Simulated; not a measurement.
NaCl (NiAs type, P6_3/mmc) at seven volumes, the unnamed program at the r²SCAN level (PAW), shape and atoms relaxed at each. One row is withheld.

```tsv
V (Å³/atom)	P (GPa)	gap on the k-mesh (eV)
20.599	3.02	5.62
21.278	1.84	5.48
21.957	0.84	5.35
22.636	0.00	5.24
23.315	-0.71	5.13
23.994	?	?
24.673	-1.82	4.94
```

**Question.** Fit the shown pressures and predict the withheld one.

**Answer.** P = (3/2)B₀(x^(7/2) − x^(5/2))[1 + (3/4)(B′ − 4)(x − 1)] with x = (V₀/V)^(2/3). Least squares on the six rows gives V₀ = 22.636 Å³/atom, B₀ = 25.8 GPa, B′ = 4.61. At V = 23.994, x = 0.9619 and P = -1.31 GPa. The run itself gave -1.31 GPa.

**Question.** Do the same for the gap.

**Answer.** A parabola in y = ln(V/V₀) gives E_g = 5.24 + (-3.7)y + (3)y² eV; at y = 0.0583 that is 5.03 eV. The run gave 5.03 eV.

The workflow started from a Materials Project entry (that database holds measured and hypothetical structures alike); the Crystallography Open Database copy checked does not list it. It is not the phase usual at ambient conditions (space group No. 225). The r²SCAN relaxation kept the symmetry of its start; its stability against distortions is not shown here.

Potentials: the later of the program's two PAW sets.
